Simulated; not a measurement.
**ThSb3 (AuCu3-type structure)**

Method: PBEsol, scalar-relativistic; no spin polarisation; PAW, 420 eV, Γ-centred 8×8×8 mesh, 0.05 eV Gaussian smearing; PAW files: the program's generated set soft_2.

```
Th Sb
1.0
     4.71489    0.00000    0.00000
     0.00000    4.71489    0.00000
     0.00000    0.00000    4.71489
Th Sb
1 3
Direct
  0.00000 0.00000 0.00000
  0.00000 0.50000 0.50000
  0.50000 0.50000 0.00000
  0.50000 0.00000 0.50000
```

The structure was built from a prototype; whether the compound forms in it isn't claimed.

The cell above was scaled in volume, its shape and atoms being fixed by the lattice's symmetry. Energies are counted from the cell above.

The cell is relaxed to zero pressure at this level.

```csv
V (Å³/atom),ΔE (meV/atom),P (GPa)
25.16,11.0,3.5
25.68,?,?
26.20,0.0,0.0
26.73,2.5,-1.5
27.25,9.6,-2.9
```

(1) Fill in the withheld row.

(2) What do the points give for the equilibrium volume, the bulk modulus and its pressure derivative (third-order Birch–Murnaghan)?

Answers:

(1) ΔE (meV/atom): 2.6, P (GPa): 1.7.

(2) V0 = 26.20 Å³/atom, B0 = 79 GPa, B0′ = 4.1.

B0·V0 = 78.5 GPa × 26.20 Å³ = 12.85 eV/atom sets the scale: near the minimum ΔE ≈ ½ B0 V0 x², with x = V/V0 − 1, and a pressure of 0.8 GPa squeezes the volume by about 1 %. At the ends of the curve: x = −4.0 % predicts 10.2 meV/atom and the run gives 11.0; x = +4.0 % predicts 10.3 meV/atom and the run gives 9.6. The curve is steeper than the parabola on the compressed side and flatter on the expanded side: the bulk modulus rises with pressure.

No spin–orbit coupling, a notable omission for heavy elements. The cell is a metal with an odd number of electrons, and spin polarisation wasn't tried.

Time and hardware: 5 of the runs behind this (PBEsol single point; inputs of 4 atoms) took 2.1 to 8.2 s of wall time each (median 2.2 s), on 4 threads (processor not recorded). The program was a development build.
